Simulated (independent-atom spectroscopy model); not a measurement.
Model calculation of the refractive index n = 1 − δ + i β from Henke atomic scattering factors, independent atoms; the tables cover 30 eV to 30 keV.

The intended calculation: Er₃Ni₁₃B₂, density 9.359 g/cm³, photon energy 17479.3 eV.

Q: This was typed. What does the program do?

```yaml
formula: Er3Ni13B2
density: 9.359   # g/cm3
photon_energy: 17.4793   # eV
```

A: It refuses the input: photon energy outside the tables. The energy was typed in keV where eV is read. The sound input gives δ = 5.757e-06 and β = 2.949e-07.
